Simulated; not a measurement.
Input deck for the program, then the block of the output on the nuclei.

The cell is a Materials Project structure (computed, not necessarily an observed phase), atoms as given.

```yaml
crystal:
  lattice:
    - [3.81369522, 0.0, 0.0]
    - [0.0, 3.81369522, 0.0]
    - [0.0, 0.0, 4.8869133]
  atoms:
    - { symbol: Sn, position: [0.0, 0.5, 0.23537386] }
    - { symbol: Sn, position: [0.5, 0.0, 0.76462614] }
    - { symbol: O, position: [0.5, 0.5, 0.0] }
    - { symbol: O, position: [0.0, 0.0, 0.0] }
kpoints:
  mp_grid: { grid: [9, 9, 7] }
scf:
  occupations: { method: fermi_dirac, width: 0.01 }
hamiltonian:
  xc: pbe
  pseudopotentials: { kind: paw }
output:
  forces: true
  stress: true
  populations: true
  efg:
    quadrupole_moments_barn: { Sn: -0.132, O: -0.02558 }
    contact_densities: true
```

The quadrupole moment typed for Sn is that of the 23.9 keV Mössbauer state of ¹¹⁹Sn; the ground state has I = 1/2 and no quadrupole moment.

```sh
dft run input.yaml --threads 1 --pin off --max-ram 3072MiB --backend cpu --events-out ev --progress --plain --runs-dir out
```

Of the output, the block on the nuclei alone is shown; the set-up, the SCF iterations, energies, forces and stress are cut. One atom of each set with nearly equal values is shown.

```
--- PAW observables at the nuclei: V_zz in 10²¹ V/m², potentials from the cell's mean, atoms counted from 1 ---
  atom   1  Sn V_zz =   -17.463597   η = 0.0000   by run symmetry: allowed   C_q = +55.7394 MHz
            electrostatic potential = -8172.921885 V   contact ρ = 1236422.418295 e/Å³
  atom   3  O  V_zz =    +0.073859   η = 0.0000   by run symmetry: allowed   C_q = -0.0457 MHz
            electrostatic potential = -625.448228 V   contact ρ = 2159.137614 e/Å³
```

The run took 16 s of wall time (16 s of CPU time) and 0.42 GiB at its peak, on 1 thread of Arm Neoverse N1 (aarch64; 36 cores open to the job, memory cap 3.0 GiB, no GPU), a shared host with a load of 0.8 a core.

The largest force is 0.4 eV/Å, so the atoms aren't at the calculated equilibrium and relaxing them would move these values. Without spin–orbit coupling (the program notes it for Sn) the gradients can shift by some per cent, and by up to a factor of two, as the program warns. With a gap of 0.3 eV on this mesh, small gradients can still move by 0.1 × 10²¹ V/m² or more as the k-mesh gets denser.
